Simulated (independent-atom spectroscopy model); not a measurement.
Neutron scattering length density of Sr₄P₂O

Material: Sr₄P₂O, density 3.838 g/cm³ (from a DFT-relaxed cell). Computed from tabulated neutron scattering lengths and cross sections; absorption goes as the wavelength, and magnetic scattering is left out.

Input settings:

```yaml
task: "neutron"
elements: ["Sr", "P", "O"]
counts: [4, 2, 1]
density: 3.838   # g/cm^3
wavelength: 1.798   # A
hydrogen: "none present"
```

Wavelength 1.798 Å.

```
Scattering length density                                : 2.38 × 10⁻⁶ Å⁻²
Critical q                                               : 0.0109 Å⁻¹
Absorption coefficient                                   : 0.0295 cm⁻¹
Incoherent coefficient                                   : 0.00135 cm⁻¹
N × coherent cross section (no crystal structure)        : 0.192 cm⁻¹
1/e length, absorption and incoherent                    : 324 mm
X-ray scattering length density at Cu Kα (rₑNΣf₁, Henke) : 28.8 × 10⁻⁶ Å⁻²
```
